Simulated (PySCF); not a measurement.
A molecule has these computed properties:

```
Quantity                                                                                               Result
-------------------------------------------------------------------------------------------------  ----------
highest occupied level (B3LYP/def2-TZVPD, PySCF; gas phase, geometry B3LYP-D3(BJ)/def2-TZVP)         -7.83 eV
mean static polarisability (r2SCAN/def2-TZVPD, PySCF; gas phase, geometry B3LYP-D3(BJ)/def2-TZVP)  55.9 bohr³
mean static polarisability (B3LYP/def2-TZVPD, PySCF; gas phase, geometry B3LYP-D3(BJ)/def2-TZVP)   56.2 bohr³
highest occupied level (r2SCAN/def2-TZVPD, PySCF; gas phase, geometry B3LYP-D3(BJ)/def2-TZVP)        -7.15 eV
orbital gap (B3LYP/def2-TZVPD, PySCF; gas phase, geometry B3LYP-D3(BJ)/def2-TZVP)                     6.42 eV
dipole moment (B3LYP/def2-TZVPD, PySCF; gas phase, geometry B3LYP-D3(BJ)/def2-TZVP)                    2.24 D
dipole moment (r2SCAN/def2-TZVPD, PySCF; gas phase, geometry B3LYP-D3(BJ)/def2-TZVP)                   2.27 D
orbital gap (r2SCAN/def2-TZVPD, PySCF; gas phase, geometry B3LYP-D3(BJ)/def2-TZVP)                    5.52 eV
```

Problem. Which substance is it?
A) BiBr2+ (SMILES [Br][Bi+][Br])
B) HBrCd (SMILES [Br][CdH])
C) BrSi+ (SMILES [Si+]Br)
D) CH5CdNO (SMILES C[O][Cd][NH2])

Solution. B, HBrCd (SMILES [Br][CdH]). The others differ: BrSi+ (SMILES [Si+]Br) has highest occupied level -15.34 eV (B3LYP/def2-TZVPD, PySCF) and mean static polarisability 39.2 bohr³ (B3LYP/def2-TZVPD, PySCF); CH5CdNO (SMILES C[O][Cd][NH2]) has orbital gap 5.37 eV (B3LYP/def2-TZVPD, PySCF; gas phase, geometry B3LYP-D3(BJ)/def2-SVP) and highest occupied level -6.84 eV (B3LYP/def2-TZVPD, PySCF; gas phase, geometry B3LYP-D3(BJ)/def2-SVP); BiBr2+ (SMILES [Br][Bi+][Br]) has orbital gap 3.28 eV (B3LYP/def2-TZVPD, PySCF; gas phase, geometry B3LYP-D3(BJ)/def2-SVP) and highest occupied level -13.35 eV (B3LYP/def2-TZVPD, PySCF; gas phase, geometry B3LYP-D3(BJ)/def2-SVP).
